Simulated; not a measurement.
Input file for the program:

Input:
```yaml
crystal:
  lattice:
    - [1.4291981443, -6.7877439698, 0.0]
    - [1.4291981443, 6.7877439698, 0.0]
    - [0.0, 0.0, 3.3834598862]
  atoms:
    - { symbol: Al, position: [0.6961170643, 0.3038829357, 0.25] }
    - { symbol: Al, position: [0.3038829357, 0.6961170643, 0.75] }
    - { symbol: B, position: [0.4696184289, 0.5303815711, 0.75] }
    - { symbol: B, position: [0.5303815711, 0.4696184289, 0.25] }
    - { symbol: Ru, position: [0.0943598039, 0.9056401961, 0.75] }
    - { symbol: Ru, position: [0.9056401961, 0.0943598039, 0.25] }
kpoints:
  mp_grid: { grid: [15, 15, 12] }
basis: { xc_grid: 2 }
hamiltonian:
  xc: pbesol
  pseudopotentials: { paw: { folder: ./paw }, kind: paw }
scf:
  occupations: { method: gaussian, width: 0.05 }
relax:
  f_tol: 0.002
  max_steps: 60
  cell: { stress_tol: 0.03 }
output: { eigenvalues: true }
```

Output (shortened):

```
basis.fft_grid_basis auto: the FFT boxes are laid along the combinations [[1, 1, 0], [0, 1, 0], [0, 0, 1]] of the cell's own vectors, 2.858, 6.937 and 3.383 Å …
Pseudopotential: Al, paw, valence charge 3
Pseudopotential: B, paw, valence charge 3
Pseudopotential: Ru, paw, valence charge 16
Functional definition: PBEsol
Crystal: 6 atoms, lattice volume = 65.646 Å³
Basis set: ecut = 420 eV, 1305 PW (Γ), FFT grids on a1+a2, a2, a3, exchange–correlation on 40×96×48 points (8 copies of the dense FFT grid, shifted against one another)
Bands: 28, of which v1, the nominal top of the filled ones, is band 22 counted from 1 (21 counted from 0)
Symmetry: 8 space group operations
Space group: Cmcm (ITA 63), of the structure as read, at distance tolerance 4.0e-5 Å
k-points: 448 of 2700
SCF 1 converged in 8 iterations: F = -12989.075488 eV  dr2 = 1.03e-8
relax step   1: F+E_penalty+E_count = -12989.07548768 eV  Δ(F+E_penalty+E_count) = +0.000e0 eV  max|allowed force component| = 6.376e-2 eV/Å  Δτ_max = 0.0000 Å  P = -0.057 GPa  Ω = 65.646 Å³  (8 SCF iters, dr2 threshold 1.00e-7 eV, accepted)
Crystal: 6 atoms, lattice volume = 65.596 Å³
SCF 2 converged in 6 iterations: F = -12989.076112 eV  dr2 = 4.88e-10
relax step   2: F+E_penalty+E_count = -12989.07611199 eV  Δ(F+E_penalty+E_count) = -6.243e-4 eV  max|allowed force component| = 4.571e-2 eV/Å  Δτ_max = 0.0016 Å  P = +0.055 GPa  Ω = 65.596 Å³  energy of the carried Pulay correction = +4.891e-5 eV  (6 SCF …
Crystal: 6 atoms, lattice volume = 65.628 Å³
SCF 3 converged in 6 iterations: F = -12989.076492 eV  dr2 = 1.12e-10
relax step   3: F+E_penalty+E_count = -12989.07649156 eV  Δ(F+E_penalty+E_count) = -3.796e-4 eV  max|allowed force component| = 1.467e-2 eV/Å  Δτ_max = 0.0043 Å  P = -0.115 GPa  Ω = 65.628 Å³  energy of the carried Pulay correction = +1.741e-5 eV  (6 SCF …
Crystal: 6 atoms, lattice volume = 65.594 Å³
SCF 4 converged in 6 iterations: F = -12989.076548 eV  dr2 = 1.25e-11
relax step   4: F+E_penalty+E_count = -12989.07654839 eV  Δ(F+E_penalty+E_count) = -5.683e-5 eV  max|allowed force component| = 3.391e-3 eV/Å  Δτ_max = 0.0006 Å  P = +0.027 GPa  Ω = 65.594 Å³  energy of the carried Pulay correction = +5.079e-5 eV  (6 SCF …
Crystal: 6 atoms, lattice volume = 65.602 Å³
SCF 5 converged in 6 iterations: F = -12989.076543 eV  dr2 = 7.71e-13
relax step   5: F+E_penalty+E_count = -12989.07654310 eV  Δ(F+E_penalty+E_count) = +5.295e-6 eV  max|allowed force component| = 1.120e-3 eV/Å  Δτ_max = 0.0002 Å  P = +0.001 GPa  Ω = 65.602 Å³  energy of the carried Pulay correction = +4.308e-5 eV  (6 SCF …
Crystal: 6 atoms, lattice volume = 65.602 Å³
SCF 6 converged in 8 iterations: F = -12989.076499 eV  dr2 = 9.99e-17
relax step   6: F+E_penalty+E_count = -12989.07649919 eV  Δ(F+E_penalty+E_count) = +4.391e-5 eV  max|allowed force component| = 1.098e-3 eV/Å  Δτ_max = 0.0000 Å  P = +0.001 GPa  Ω = 65.602 Å³  stress off target by 2.01e-2 GPa  SCF on the basis re-selected at …
SCF converged after 8 iterations
Stability not checked: this state was not tested for a lower state beside it, because too few of the mixer's solves of this state at the end of the SCF gave a …
Free energy (F): -12989.076499 eV
Harris-Foulkes:  -12989.076499 eV  (|F-HF|=3.64e-12)
Internal energy: -12989.072756 eV  (E = F + TS)
E sigma→0 (E₀):  -12989.074628 eV
Entropy (-TS):   -0.003743 eV (-0.624 meV/atom)
Fermi energy:    16.593231 eV
--- Per-component energies (eV) ---
  E_band       = -221.069248
  E_kinetic    = 1075.482395
  E_local      = -4389.405531  (includes V_loc(G=0)·N_el)
  E_nonlocal   = 868.998556
  E_hartree    = 1692.514088
  E_xc         = -482.469133
  E_vxc        = -570.353859  (∫ρ·V_xc dr)
  E_paw        = -7947.054365  (= ΣΔE_a)
  E_vpaw       = -590.820263  (= ΣTr[D̂ρ^β])
  E_aug_tail   = 0.001277  (compensation charges beyond the density's cutoff)
  E_ewald      = -3807.714338
  E_core_change = 0.574293  (= ΣΔE_core)
  E_smearing   = -0.003743  (= −TS)
  E_closure    =  0.000000  (closes the sum)
  Σ components = -12989.076499   (vs F -12989.076499, Δ=0.00e0)
--- Forces (eV/Å), atoms counted from 1 ---
  atom   1  Al     0.00000000     0.00042008     0.00000000
  atom   2  Al     0.00000000    -0.00042008     0.00000000
  atom   3  B      0.00000000    -0.00109822     0.00000000
  atom   4  B      0.00000000     0.00109822     0.00000000
  atom   5  Ru     0.00000000     0.00042631     0.00000000
  atom   6  Ru     0.00000000    -0.00042631     0.00000000
  max |Σ_I F_I| component: 0.00e0 eV/Å
--- Stress (GPa, compression-positive) ---
        0.011234       0.000000       0.000000
        0.000000      -0.020083       0.000000
        0.000000       0.000000       0.012691
  P = ⅓ Tr σ = 0.0013 GPa (0.013 kbar)
--- Band table (eV; the first three rows and the last of 448) ---
  k-point 0: bands = ["-56.4983", "-56.4863", "-26.6804", "-26.5803", "-26.5633", "-26.5609", "-26.3916", "-26.3490", "3.2069", "6.6309", "6.8195", "10.3880", "11.1078", "11.2369", "11.6670", "12.7658", "12.9830", "14.6195", "14.6922", "14.8985", "15.0360", …
  k-point 1: bands = ["-56.4979", "-56.4863", "-26.6785", "-26.5797", "-26.5634", "-26.5633", "-26.3940", "-26.3533", "3.2904", "6.6912", "6.9187", "9.9123", "11.2763", "11.3878", "11.6688", "12.7757", "13.0330", "14.4460", "14.6867", "14.7109", "15.1091", …
  k-point 2: bands = ["-56.4968", "-56.4864", "-26.6728", "-26.5780", "-26.5705", "-26.5634", "-26.4004", "-26.3649", "3.5365", "6.8716", "7.2067", "9.1319", "11.3743", "11.5097", "11.6675", "12.8017", "13.1479", "14.1238", "14.3684", "14.6876", "15.1158", …
  k-point 447: bands = ["-56.4896", "-56.4896", "-26.6258", "-26.6258", "-26.5674", "-26.5674", "-26.4182", "-26.4182", "5.8937", "5.8937", "8.1576", "8.1576", "10.8895", "10.8895", "12.2747", "12.2747", "13.1183", "13.1183", "14.9205", "14.9205", "14.9347", …
--- Relaxed structure (5 steps of the walk, 5 accepted, 1 SCFs on fresh bases) ---
  F+E_penalty+E_count = -12989.07649919 eV   max|allowed force component| = 1.098e-3 eV/Å   (the final SCF, on the basis selected at the relaxed cell)
  cell:  # Å, volume = 65.6018 Å³
    - [1.4268602957406957, -6.76703787405224, -3.6723559410356276e-19]
    - [1.4268602957406957, 6.76703787405224, 3.6723559410356103e-19]
    - [0.0, 1.8305447391098895e-19, 3.397078788081809]
  atoms:
    - { symbol: Al, position: [0.6962566671706755, 0.30374333282932453, 0.24999999999999997] }
    - { symbol: Al, position: [0.30374333282932453, 0.6962566671706755, 0.7499999999999999] }
    - { symbol: B, position: [0.4691985912151346, 0.5308014087848654, 0.7499999999999999] }
    - { symbol: B, position: [0.5308014087848654, 0.4691985912151346, 0.24999999999999997] }
    - { symbol: Ru, position: [0.09436426122249925, 0.9056357387775007, 0.7499999999999999] }
    - { symbol: Ru, position: [0.9056357387775007, 0.09436426122249925, 0.24999999999999997] }
```

Cost: about 8 core-minutes (a rough figure) on shared cores.

The start of the workflow was typed in or built on a structure type; neither database checked (COD, Materials Project) lists it. Whether it is the stable phase at ambient conditions was not checked. The PBEsol relaxation kept the symmetry of its start; its stability against distortions is not shown here. The run is not spin-polarised. Spin–orbit coupling is left out wherever it is not named.

Potentials: the earlier of the program's two PAW sets. The files were generated under PBE; for other functionals the program regenerates the frozen cores, and for LDA and PBEsol the local potential too.

The program is a plane-wave DFT code.
